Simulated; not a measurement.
Input:

Input:
```yaml
crystal:
  lattice:
    - [0.0, 2.8296296056, 2.8296296056]
    - [2.8296296056, 0.0, 2.8296296056]
    - [2.8296296056, 2.8296296056, 0.0]
  atoms:
    - { symbol: Ga, position: [0.0, 0.0, 0.0] }
    - { symbol: As, position: [0.75, 0.75, 0.75] }
kpoints:
  mp_grid: { grid: [7, 7, 7] }
  band_path:
    path:
      - [[0.0, 0.0, 0.0], [0.5, 0.0, 0.5], [0.625, 0.25, 0.625]]  # Γ-X-U
      - [[0.375, 0.375, 0.75], [0.0, 0.0, 0.0], [0.5, 0.5, 0.5], [0.5, 0.25, 0.75], [0.5, 0.0, 0.5]]  # K-Γ-L-W-X
      - [VBM, CBM]
    npoints: 12
basis: { xc_grid: 2 }
hamiltonian:
  xc: pbesol
  pseudopotentials: { paw: { folder: ./paw }, kind: paw_fr }
magnetization: { noncollinear: true, spin_orbit: true }
scf:
  n_extra_bands: 12
  convergence: { dr2_threshold: 0.0000000001 }
  occupations: { method: gaussian, width: 0.01 }
checkpoint: { write: soc.run }
output: { eigenvalues: true }
```

Output (shortened):

```
Pseudopotential: Ga, paw, valence charge 13
Pseudopotential: As, paw, valence charge 15
Functional definition: PBEsol
non-collinear run that drives no moment, with spin-orbit …
Crystal: 2 atoms, lattice volume = 45.313 Å³
Basis set: ecut = 420 eV, 893 PW (Γ), exchange–correlation on 54×54×54 points (8 copies of the dense FFT grid, shifted against one another)
Bands: 40, of which v1, the nominal top of the filled ones, is band 28 counted from 1 (27 counted from 0)
Symmetry: 24 space group operations + 24 with time reversal
k-points: 20 of 343 (time reversal used)
Projection manifold: j_resolved (fully-relativistic pseudo-atomic orbitals)
SCF iter   1: F=—  HF=-8557.169882 eV  |F-HF|=—  |Δ(HF+E_count)|=         —  Δρ=4.34e-2  dr2=4.72e-1  dr2_m=0.00e0 (ungated)  ethr=3.10e-3  |M|=0.00e0 ∫|m|=0.00e0 μB  |m|>n=0.0e0 m-floor=0.0e0 τ_xc=0.0e0  β_m=0.30  ⟨swp⟩=7.3  Hψ=3823  notcnv=0  defer=11
preconditioner: auto → none
SCF iter   2: F=—  HF=-8557.102349 eV  |F-HF|=—  |Δ(HF+E_count)|=   6.75e-2  Δρ=2.79e-2  dr2=1.97e-1  dr2_m=0.00e0 (ungated)  ethr=1.69e-3  |M|=0.00e0 ∫|m|=0.00e0 μB  |m|>n=0.0e0 m-floor=0.0e0 τ_xc=0.0e0  β_m=0.58  ⟨swp⟩=2.0  Hψ=1094  notcnv=0  defer=106
SCF iter   3: F=—  HF=-8557.063626 eV  |F-HF|=—  |Δ(HF+E_count)|=   3.87e-2  Δρ=6.66e-3  dr2=1.08e-2  dr2_m=0.00e0 (ungated)  ethr=7.03e-4  |M|=0.00e0 ∫|m|=0.00e0 μB  |m|>n=0.0e0 m-floor=0.0e0 τ_xc=0.0e0  β_m=0.47  ⟨swp⟩=3.0  Hψ=1188  notcnv=0  defer=106
SCF iter   4: F=—  HF=-8557.056210 eV  |F-HF|=—  |Δ(HF+E_count)|=   7.42e-3  Δρ=1.65e-3  dr2=3.84e-4  dr2_m=0.00e0 (ungated)  ethr=3.85e-5  |M|=0.00e0 ∫|m|=0.00e0 μB  |m|>n=0.0e0 m-floor=0.0e0 τ_xc=0.0e0  β_m=0.69  ⟨swp⟩=2.5  Hψ=1222  notcnv=0  defer=106
SCF iter   5: F=—  HF=-8557.056160 eV  |F-HF|=—  |Δ(HF+E_count)|=   5.03e-5  Δρ=2.43e-4  dr2=1.80e-5  dr2_m=0.00e0 (ungated)  ethr=1.37e-6  |M|=0.00e0 ∫|m|=0.00e0 μB  |m|>n=0.0e0 m-floor=0.0e0 τ_xc=0.0e0  β_m=0.69  ⟨swp⟩=2.0  Hψ=1388  notcnv=0  defer=106
SCF iter   6: F=—  HF=-8557.056153 eV  |F-HF|=—  |Δ(HF+E_count)|=   6.30e-6  Δρ=9.69e-5  dr2=5.87e-6  dr2_m=0.00e0 (ungated)  ethr=6.41e-8  |M|=0.00e0 ∫|m|=0.00e0 μB  |m|>n=0.0e0 m-floor=0.0e0 τ_xc=0.0e0  β_m=0.64  ⟨swp⟩=2.0  Hψ=1384  notcnv=0  defer=106
SCF iter   7: F=—  HF=-8557.056151 eV  |F-HF|=—  |Δ(HF+E_count)|=   2.15e-6  Δρ=2.17e-5  dr2=1.22e-7  dr2_m=0.00e0 (ungated)  ethr=2.10e-8  |M|=0.00e0 ∫|m|=0.00e0 μB  |m|>n=0.0e0 m-floor=0.0e0 τ_xc=0.0e0  β_m=0.73  ⟨swp⟩=2.0  Hψ=1254  notcnv=0  defer=106
SCF iter   8: F=—  HF=-8557.056151 eV  |F-HF|=—  |Δ(HF+E_count)|=   3.80e-7  Δρ=3.53e-6  dr2=2.81e-9  dr2_m=0.00e0 (ungated)  ethr=4.35e-10  |M|=0.00e0 ∫|m|=0.00e0 μB  |m|>n=0.0e0 m-floor=0.0e0 τ_xc=0.0e0  β_m=0.87  ⟨swp⟩=2.0  Hψ=1254  notcnv=0  defer=106
SCF iter   9: F=-8557.056151 eV  HF=-8557.056151 eV  |F-HF|=3.64e-12  |Δ(HF+E_count)|=   1.50e-9  Δρ=2.56e-7  dr2=1.52e-11  dr2_m=0.00e0 (ungated)  ethr=1.00e-12  |M|=0.00e0 ∫|m|=0.00e0 μB  |m|>n=0.0e0 m-floor=0.0e0 τ_xc=0.0e0  ⟨swp⟩=7.2  Hψ=3515  notcnv=0
SCF 1 converged in 9 iterations: F = -8557.056151 eV  dr2 = 1.52e-11
NSCF: frozen V_eff on 16 k-points
NSCF: frozen V_eff on 16 k-points
NSCF: frozen V_eff on 16 k-points
NSCF: frozen V_eff on 2 k-points
NSCF: frozen V_eff on 5 k-points
NSCF: frozen V_eff on 2 k-points
NSCF: frozen V_eff on 2 k-points
NSCF: frozen V_eff on 2 k-points
NSCF: frozen V_eff on 2 k-points
NSCF: frozen V_eff on 2 k-points
NSCF: frozen V_eff on 2 k-points
NSCF: frozen V_eff on 87 k-points
SCF converged after 9 iterations
Magnetization: |M| = 0.0000 μB,  M = (+0.0000, +0.0000, +0.0000) μB
Absolute magnetization: 0.0000 μB (∫|m|)
  site 0: m = (+0.0000, +0.0000, +0.0000) μB, |m| = 0.0000 μB  (R = 1.01 Å)
  site 1: m = (+0.0000, +0.0000, +0.0000) μB, |m| = 0.0000 μB  (R = 1.01 Å)
Free energy (F): -8557.056151 eV
Harris-Foulkes:  -8557.056151 eV  (|F-HF|=3.64e-12)
Internal energy: -8557.056151 eV  (E = F + TS)
E sigma→0 (E₀):  -8557.056151 eV
Fermi energy:    8.023263 eV
--- Per-component energies (eV) ---
  E_band       = -324.300175
  E_kinetic    = 209.868394
  E_local      = -3664.802919  (includes V_loc(G=0)·N_el)
  E_nonlocal   = -483.537347
  E_hartree    = 2132.462959
  E_xc         = -132.881268
  E_vxc        = -129.882111  (∫ρ·V_xc dr)
  E_paw        = -3923.924435  (= ΣΔE_a)
  E_vpaw       = -520.872050  (= ΣTr[D̂ρ^β])
  E_aug_tail   = -0.000249  (compensation charges beyond the density's cutoff)
  E_ewald      = -2696.076769
  E_core_change = 1.835483  (= ΣΔE_core)
  E_smearing   =  0.000000  (= −TS)
  E_closure    = 0.000000  (closes the sum)
  Σ components = -8557.056151   (vs F -8557.056151, Δ=0.00e0)
  [band-id]    e_kinetic+e_local+e_nonlocal+2·e_hartree+e_vxc+e_vpaw+e_augmentation_tail = -324.300365   (vs E_band -324.300175, Δ=-1.90e-4)
--- Band table (eV; the first three rows and the last of 20) ---
  k-point 0: bands = ["-27.8390", "-27.8390", "-27.8390", "-27.8390", "-27.1152", "-27.1152", "-27.1093", "-27.1093", "-27.1093", "-27.1093", "-7.2712", "-7.2712", "-7.2712", "-7.2712", "-6.8454", "-6.8454", "-6.7926", "-6.7926", "-6.7926", "-6.7926", …
  k-point 1: bands = ["-27.8389", "-27.8389", "-27.8388", "-27.8388", "-27.1151", "-27.1151", "-27.1094", "-27.1094", "-27.1092", "-27.1092", "-7.2756", "-7.2756", "-7.2728", "-7.2675", "-6.8486", "-6.8486", "-6.7984", "-6.7984", "-6.7922", "-6.7864", …
  k-point 2: bands = ["-27.8389", "-27.8388", "-27.8386", "-27.8386", "-27.1148", "-27.1148", "-27.1094", "-27.1094", "-27.1088", "-27.1088", "-7.2859", "-7.2859", "-7.2713", "-7.2648", "-6.8537", "-6.8537", "-6.8084", "-6.8084", "-6.7850", "-6.7778", …
  k-point 19: bands = ["-27.8386", "-27.8384", "-27.8383", "-27.8383", "-27.1145", "-27.1142", "-27.1091", "-27.1089", "-27.1088", "-27.1086", "-7.3337", "-7.2898", "-7.2526", "-7.2429", "-6.9092", "-6.8249", "-6.8045", "-6.7968", "-6.7799", "-6.7754", …
```

Cost: around 27 core-seconds (rough) on shared cores.

Space group F-43m (zinc blende). The cell was relaxed with PBEsol under the symmetry of its start.

Potentials: the earlier of the program's two PAW sets. The files were generated under PBE; for other functionals the program regenerates the frozen cores, and for LDA and PBEsol the local potential too.

The program is a plane-wave DFT code.
